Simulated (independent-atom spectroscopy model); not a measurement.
## Angle-resolved photoemission from 2.5 nm NiO on SrTiO₃

Calculated: angle-resolved photoelectron peak ratio of a uniform film on a substrate, with effective attenuation lengths from TPP-2M inelastic mean free paths (nominal band gaps) corrected for elastic scattering by the single-scattering albedo, Dirac-Hartree-Slater cross sections, magic-angle geometry in the dipole approximation. Angles are from the surface normal. Film NiO (6.04 g/cm³) on SrTiO₃ (5.12 g/cm³), photon energy 5414.7 eV, peaks Ni 2s (film) and Ti 1s (substrate).

Attenuation lengths: 5.77 nm for the film peak in the film, 0.808 nm for the substrate peak in the film and 0.856 nm in the substrate.

The ratio is R = R∞·[1 − exp(−d/(L_f cos θ))]/exp(−d/(L_s cos θ)), with L_f and L_s the first two lengths and R∞ = 2.715 the ratio of the bulk signals, which holds the third.

```tsv
emission angle (°)	film/substrate ratio
0	21.0
10	22.3
20	27.0
30	38.0
40	66.5
45	98.7
50	164
```
